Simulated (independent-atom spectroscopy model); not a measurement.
X-ray fluorescence of ZnGa₂Te₄

Material: ZnGa₂Te₄, density 5.508 g/cm³ (from a DFT-relaxed cell). Simulated primary fluorescence of a thick homogeneous sample (Sherman equation, xraylib cascade cross sections); no secondary enhancement or detector response. Only a fixed set of main lines is modelled (Kα, Kβ; from Sc Lℓ, Lη, Lα, Lβ1-4,6,15, Lγ1-3; from Gd Mα and Mβ, which are rough), and Siegbahn partners within 80 eV are merged at their weighted mean. Lines under 1 keV or 0.3 % are left out.

Conditions: 8.048 keV photons, incidence 45°, take-off 45° from the surface.

```tsv
energy (keV)	assignment	relative intensity	depth (μm)
3.335	Te Lℓ	3.0	1.7
3.606	Te Lη	1.4	1.9
3.768	Te Lα1,2	100.0	2.1
4.029	Te Lβ1	60.8	2.3
4.101	Te Lβ3,4	24.9	2.4
4.173	Te Lβ6	0.94	2.5
4.302	Te Lβ2,15	16.5	2.6
4.572	Te Lγ1	5.7	1.6
4.829	Te Lγ2,3	3.2	1.5
```

The depth is the 1/e sampling depth of each line in this geometry.

No peak is listed for Zn, Ga: its lines are not excited, lie outside the range or fall under the cut.
